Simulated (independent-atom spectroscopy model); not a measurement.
Calculated for a thin film: kinematic factor at the mean atomic weight, Rutherford cross section in the laboratory frame with L'Ecuyer screening, area = atoms × cross section. Energy loss, isotope splitting and nuclear resonances are left out, resolution is ideal, and atoms about as light as the ion give no peak. Conditions: 0.2 MeV ¹H ions, scattering angle 165°.

Q: Which composition gives this spectrum?

```
energy (keV)  relative intensity
       186.9                40.1
       190.2                78.4
       194.1               100.0
```

In this model the signal per atom, relative to the largest, is 0.267 for the peak at 186.9, 0.392 for the peak at 190.2, 1.00 for the peak at 194.1.

A. Cs₂Ni₃Se₈
B. Cs₂NiSe
C. Cs₂Ni₃Se₆
D. Cs₂Ni₃Se₄

A: D. Assignments: 186.9 Ni, 190.2 Se, 194.1 Cs. Intensity over signal per atom gives Ni 40.1/0.267 ≈ 150, Se 78.4/0.392 ≈ 200, Cs 100.0/1.00 ≈ 100, in the ratio 3 : 4 : 2.
